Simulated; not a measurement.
TiPbO₃:
```xyz
5
Lattice="3.8423 0.0000 0.0000 0.0000 3.8423 0.0000 0.0000 0.0000 4.4847" Properties=species:S:1:pos:R:3 pbc="T T T"
Ti     1.9211     1.9211     2.1302
Pb     0.0000     0.0000     0.1054
O      1.9211     1.9211     3.8714
O      1.9211     0.0000     1.6689
O      0.0000     1.9211     1.6689
```

Cartesian axes are those of the cell as given.

Problem. Give the high-frequency dielectric tensor and the Born effective charge tensors of the independent atoms from DFPT, r²SCAN (plane waves, PAW).

Solution. 
ε∞:
```
6.04  0.00  0.00
0.00  6.04  0.00
0.00  0.00  5.73
```
Z* of atom 1 (Ti), rows: field, columns: displacement, in e:
```
5.55  0.00  0.00
0.00  5.55  0.00
0.00  0.00  4.84
```
Z* of atom 2 (Pb), rows: field, columns: displacement, in e:
```
3.63  0.00  0.00
0.00  3.63  0.00
0.00  0.00  3.33
```
Z* of atom 3 (O), rows: field, columns: displacement, in e:
```
-1.95   0.00   0.00
 0.00  -1.95   0.00
 0.00   0.00  -4.03
```
Z* of atom 4 (O), rows: field, columns: displacement, in e:
```
-2.61   0.00   0.00
 0.00  -4.63   0.00
 0.00   0.00  -2.07
```

Static charges for comparison (Bader): Ti1 +2.28, Pb2 +1.43, O3 -1.17, O4 -1.27 e. Born charges measure polarisation by displacement and can exceed these by far.

Space group P4mm. Its axis ratio c/a = 1.17 departs by over 6 % from that of the usual cell of this phase: another minimum, or an error of the functional. The r²SCAN relaxation kept the symmetry of its start; whether a distortion lowers the energy is not shown. The run is not spin-polarised. Scalar-relativistic: spin–orbit coupling is off unless named, which matters more the heavier the elements.

Potentials: the later of the program's two PAW sets.
